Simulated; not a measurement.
NaHO in space group P2_1/m (No. 11; Na on 2e, H on 2e, O on 2e), PBEsol in a plane-wave PAW code. The conduction-band minimum lies at Γ, with 1 equivalent valley. Second derivatives d²E/dk² of the lowest band at one valley (eV·Å²), along Cartesian directions:

```tsv
direction	d²E/dk²
[100]	16.94
[010]	18.24
[001]	13.95
[110]	17.60
[101]	15.12
[011]	16.10
```

Question: Find the principal effective masses, the density-of-states mass and the conductivity mass.

Answer: Off-diagonal terms follow from H_xy = H[110] − (H_xx + H_yy)/2, and m*/mₑ = 7.620 eV·Å² over each eigenvalue: 0.42, 0.45, 0.55. One valley's DOS mass (m₁m₂m₃)^(1/3) = 0.47, conductivity mass 3/(Σ 1/mᵢ) = 0.47 mₑ.

Question: What effective density of states Nc follows at 300 K for parabolic valleys?

Answer: Nc = 2.509e19 × 1 × (0.47)^(3/2) ≈ 8.1e18 cm⁻³.

The workflow started from a Materials Project entry (that database holds measured and hypothetical structures alike); the Crystallography Open Database files this formula in space group No. 11, but the cells were not matched. Its standing as an ambient phase is unchecked. Symmetry was held in the PBEsol relaxation; its stability against distortions is not shown here.

Potentials: the later of the program's two PAW sets.

Edges and masses are those of Kohn–Sham bands, whose gap is no quasiparticle gap.
